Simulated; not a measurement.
Consider the following.

TaAl:
Space group P4/mmm (No. 123); a = b = 2.8071 Å, c = 4.1554 Å, α = β = γ = 90.00°

```json
[
 {"atom": "Ta", "site": "1a", "symmetry": "4/mmm", "x": "0.0000", "y": "0.0000", "z": "0.0000"},
 {"atom": "Al", "site": "1d", "symmetry": "4/mmm", "x": "0.5000", "y": "0.5000", "z": "0.5000"}
]
```

This is the PBEsol-relaxed structure.

Task: All from plane-wave PAW PBEsol, unless another level is named. Predict the bulk modulus (Birch–Murnaghan fit).

Result: 165 GPa.

Task: What about the highest zone-centre frequency?

Result: 37.6 meV.

The start of the workflow was typed in or built on a structure type; neither database checked (COD, Materials Project) lists it. Whether it is the stable phase at ambient conditions was not checked. Symmetry was held in the PBEsol relaxation; of distortions, only those at the zone centre were tested. No spin polarisation was allowed. Axis ratios of metals converge slowly with the k-mesh, so a and c are less sure than the volume. Spin–orbit coupling is left out wherever it is not named.

Potentials: the earlier of the program's two PAW sets. The files were generated under PBE; for other functionals the program regenerates the frozen cores, and for LDA and PBEsol the local potential too.
